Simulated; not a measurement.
**Question.** Each is relaxed and computed with plane-wave PAW r²SCAN. Which is the only one with a gap?
A) NdSb, rock salt, run ferromagnetic
B) HoAs, rock salt, run ferromagnetic
C) LaAs2Ru2, I4/mmm (La on 2a, As on 4e, Ru on 4d)
D) NdAs, rock salt, run antiferromagnetic (spins alternating along [111])

**Answer.** D, NdAs, rock salt. NdAs: gap 0.43 eV (indirect); HoAs: metal; NdSb: metal; LaAs2Ru2: metal. The gap belongs to this calculation and its spin order: real NdAs is a semimetal, like NdSb and HoAs. As the spin orders differ, the contrast between NdAs and NdSb can't be put down to the change of anion alone. The 4f shell is in the valence, and the state reached may lie above the lowest one. Spin orders computed, not proven ground states: NdAs, rock salt antiferromagnetic; HoAs, rock salt ferromagnetic; NdSb, rock salt ferromagnetic. Standing as an ambient phase not checked: NdAs, rock salt; HoAs, rock salt; NdSb, rock salt; LaAs2Ru2, I4/mmm (La on 2a, As on 4e, Ru on 4d). All cells were relaxed under the symmetry of their starts (and spin orders); stability against distortions was not tested throughout. Rows with no word on spin ran without spin polarisation. No Hubbard U is applied. Scalar-relativistic: spin–orbit coupling is off unless named, which matters more the heavier the elements.

Potentials: the later of the program's two PAW sets.
